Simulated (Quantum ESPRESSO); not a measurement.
```
PbF2
1.0
    6.40810     0.00000     0.00000
    0.00000     3.87964     0.00000
    0.00000     0.00000     7.66379
Pb F
4 8
Direct
  0.25508   0.25000   0.89406
  0.74492   0.75000   0.10594
  0.24492   0.75000   0.39406
  0.75508   0.25000   0.60594
  0.47410   0.25000   0.15348
  0.52590   0.75000   0.84652
  0.02590   0.75000   0.65348
  0.97410   0.25000   0.34652
  0.64080   0.75000   0.43486
  0.35920   0.25000   0.56514
  0.85920   0.25000   0.93486
  0.14080   0.75000   0.06514
```
Geometry: a computed entry of the Materials Project; it was not checked against measured cells. It is PbF2 in Pnma; whether this form has been observed was not checked. Stability against distortions was not tested.

A lattice sum over point charges, one formal value an element (Pb +2, F -1), with no Sternheimer factor, costs far less than a self-consistent run. Taken along the main axis of each site's self-consistent tensor, it gives:

```
site                      V along that axis, point charges (a.u.)
------------------------  ---------------------------------------
Pb (atoms 1, 2, 3, 4)                                      -0.001
F2 (atoms 9, 10, 11, 12)                                   -0.014
```

Q: How do the values of a PBE PAW density (pw.x of a modified build of Quantum ESPRESSO, JTH datasets) with the all-electron reconstruction of Petrilli and co-workers compare?

A: 
```csv
site,"Vzz, PAW (a.u.)",PAW over point charges
Pb,-0.326,–
F2,-0.213,15
```
  Cores are frozen. Against all-electron runs on small test molecules, this scheme's |Vzz| missed by −6 to +4 % (−29 % in KF) on F. Pb had no test against all-electron runs. Spin–orbit coupling is left out, a limit on Pb.
